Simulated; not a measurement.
KF (rock salt, space group No. 225) under volume change, HSE06 (plane waves, PAW), scaled uniformly.

| V (Å³/atom) | E − E(relaxed) (meV/atom) | P (GPa) | gap on the k-mesh (eV) |
|---|---|---|---|
| 17.606 | 18.9 | 3.78 | 8.66 |
| 18.186 | 7.9 | 2.30 | 8.46 |
| 18.766 | 1.9 | 1.05 | 8.27 |
| 19.347 | 0.0 | 0.02 | 8.10 |
| 19.927 | 1.6 | -0.86 | 7.94 |
| 20.508 | 6.0 | -1.59 | 7.78 |
| 21.088 | 12.9 | -2.20 | 7.64 |

What does a third-order Birch–Murnaghan fit give for V₀, B₀ and B′?

V₀ = 19.36 Å³/atom, B₀ = 31.6 GPa, B′ = 4.8.

How does the gap respond to pressure near equilibrium?

dE_g/d ln V ≈ -5.6 eV, so dE_g/dP = −(dE_g/d ln V)/B₀ ≈ 180 meV/GPa (for the gap sampled on this mesh).

Space group Fm-3m (rock salt). The HSE06 relaxation kept the symmetry of its start.

Potentials: the later of the program's two PAW sets.
